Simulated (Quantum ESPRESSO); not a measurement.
Field gradients of Li₃ClO from a PBE PAW density (pw.x of a modified build of Quantum ESPRESSO, JTH datasets) with the all-electron reconstruction of Petrilli and co-workers, 25 Ha, k-mesh 6×6×6 through Γ:

```yaml
crystal:
  lattice:
    - [3.90834, 0.00000, 0.00000]
    - [0.00000, 3.90834, 0.00000]
    - [0.00000, 0.00000, 3.90834]
  atoms:
    - { symbol: Li, position: [0.00000, 0.50000, 0.50000] }
    - { symbol: Li, position: [0.50000, 0.00000, 0.50000] }
    - { symbol: Li, position: [0.50000, 0.50000, 0.00000] }
    - { symbol: Cl, position: [0.00000, 0.00000, 0.00000] }
    - { symbol: O, position: [0.50000, 0.50000, 0.50000] }
```
Geometry: a computed entry of the Materials Project; it was not checked against measured cells. It is Li3ClO in Pm-3m; whether this form has been observed was not checked. Stability against distortions was not tested.

Vzz is the sum of three terms, each taken along its main axis: the smooth valence density, the ions (nucleus and frozen core) with the augmentation charges of all other spheres, and the all-electron minus smooth density in the atom's own sphere. The split hangs on the datasets.  Cores are frozen. Against all-electron runs on small test molecules, this scheme's |Vzz| missed by +6 % on Li.

```csv
site,smooth valence density,ions and other spheres,own sphere,Vzz (a.u.)
"Li (atoms 1, 2, 3)",-0.336,0.274,___,___
```

Problem. Some entries are withheld; supply them.

Solution. 
- Li (atoms 1, 2, 3), own sphere: -0.006
- Li (atoms 1, 2, 3), Vzz (a.u.): -0.068
